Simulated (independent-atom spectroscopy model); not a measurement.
## Electron backscattering and penetration of Nb₃P

Material: Nb₃P, density 7.713 g/cm³ (from a DFT-relaxed cell). Monte Carlo simulation with 6000 electron tracks, free-atom Dirac elastic cross sections and the Joy-Luo stopping power; no straggling, secondaries or channelling.

Beam tilt 0° from the normal.

```
beam (keV)  backscatter coefficient  mean exit energy / beam energy  depth holding 99 % of tracks (nm)  median deposition depth (nm)  radius holding 90 % of exits (nm)
        10                     0.34                            0.71                                390                           120                                210
        20                     0.35                            0.71                               1200                           360                                660
        30                     0.35                            0.71                               2300                           710                               1300
```

Run: 2.3 s of CPU time on 1 thread of Intel(R) Xeon(R) Processor @ 2.60GHz (shared host), peak memory 0.87 GiB.
